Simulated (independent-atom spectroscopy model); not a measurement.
## X-ray reflectivity of MoSe₂ / SiC

Calculated: specular X-ray reflectivity by Parratt recursion with Névot-Croce roughness and Henke factors; no beam divergence or background; θ is the grazing angle of incidence, not 2θ. Photon energy 8047.8 eV; layers from the top.

```
layer  density (g/cm³)  thickness (nm)  roughness of its top (nm)
MoSe₂              6.3            3.36                       0.82
  SiC             3.21       substrate                       0.86
```

```
θ (°)  log₁₀ R
  0.1    -0.01
 0.15    -0.02
  0.2    -0.03
 0.25    -0.07
  0.3    -0.69
 0.35    -1.00
  0.4    -1.24
 0.45    -1.44
  0.5    -1.63
 0.55    -1.81
  0.6    -1.98
 0.65    -2.15
  0.7    -2.32
 0.75    -2.50
  0.8    -2.68
 0.85    -2.87
  0.9    -3.06
 0.95    -3.26
    1    -3.47
 1.05    -3.69
  1.1    -3.92
 1.15    -4.16
  1.2    -4.40
 1.25    -4.63
  1.3    -4.85
 1.35    -5.03
  1.4    -5.16
 1.45    -5.25
  1.5    -5.32
 1.55    -5.38
  1.6    -5.45
 1.65    -5.52
  1.7    -5.61
 1.75    -5.71
  1.8    -5.82
 1.85    -5.94
  1.9    -6.08
 1.95    -6.23
    2    -6.38
 2.05    -6.55
  2.1    -6.73
 2.15    -6.92
  2.2    -7.12
 2.25    -7.34
  2.3    -7.56
 2.35    -7.79
  2.4    -8.03
 2.45    -8.27
  2.5    -8.51
 2.55    -8.74
  2.6    -8.96
```

The reflectivity stays below one half from 0.3° on. Away from its ends the grid shows no minima deeper than 0.02 in log₁₀ R, and log₁₀ R is -9.0 at 2.6°.
